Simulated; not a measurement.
Relaxed hypothetical Hf (diamond):

```
Hf
1.0
    0.00000     6.37616     6.37616
    3.18808     3.18808     6.37616
    3.18808     3.18808     0.00000
Hf
4
Cartesian
  1.59404   7.97021   7.97021
  1.59404   4.78212   4.78212
  0.00000   0.00000   0.00000
  3.18808   6.37616   9.56425
```

The atoms are displaced by Q × the pattern below (from a DFPT mode at X = (0.5, 0.5, 0.0), largest move 1; Q in Å), at fixed cell. It is one choice among 2 degenerate patterns. (q is in reciprocal vectors of the primitive cell; the cell shown is doubled to hold the pattern.)

```tsv
atom	x	y	z
Hf1	-0.922	0.388	0.000
Hf2	0.922	-0.388	0.000
Hf3	0.388	-0.922	0.000
Hf4	-0.388	0.922	0.000
```

All values below come from PBEsol (plane waves to 420 eV, PAW, scalar-relativistic). k mesh 13×13×13 (Γ-centred), Fermi-Dirac smearing 0.05 eV. E stands for the smeared free energy. With partly filled bands, energies and forces of such displacements shift with the k mesh and the smearing. Hf is run without spin polarisation. Hf was placed on the diamond prototype; in this space group it isn't among the measured cells at hand, so it is a hypothetical phase, unless it forms under other conditions; the measured ambient cells at hand have space group No. 194. Hf was relaxed with its symmetry unable to fall. Spin-orbit coupling is left out, though Hf is heavy. The zero of ΔE is the undisplaced structure.

Successive frames, forces in eV/Å:

```csv
frame,ΔE (meV/cell),F on Hf1,F on Hf2,F on Hf3,F on Hf4
Q = -0.110 Å,-178,"(0.738, -0.309, 0.020)","(-0.738, 0.309, 0.020)","(-0.309, 0.738, -0.020)","(0.309, -0.738, -0.020)"
Q = -0.220 Å,-681,"(1.325, -0.566, 0.003)","(-1.325, 0.566, 0.003)","(-0.566, 1.325, -0.003)","(0.566, -1.325, -0.003)"
Q = -0.330 Å,-1399,"(1.626, -0.714, -0.148)","(-1.626, 0.714, -0.148)","(-0.714, 1.626, 0.148)","(0.714, -1.626, 0.148)"
```

Task: What are the energy and the forces in the next frame, Q = -0.440 Å?

Result: ΔE (meV/cell) = -2204.

```
atom      Fx      Fy      Fz
----  ------  ------  ------
Hf1    1.691  -0.727  -0.399
Hf2   -1.691   0.727  -0.399
Hf3   -0.727   1.691   0.399
Hf4    0.727  -1.691   0.399
```

(For displaced atoms, the force is minus the slope of the energy, and its curvature is a force constant, which sets phonon frequencies.)
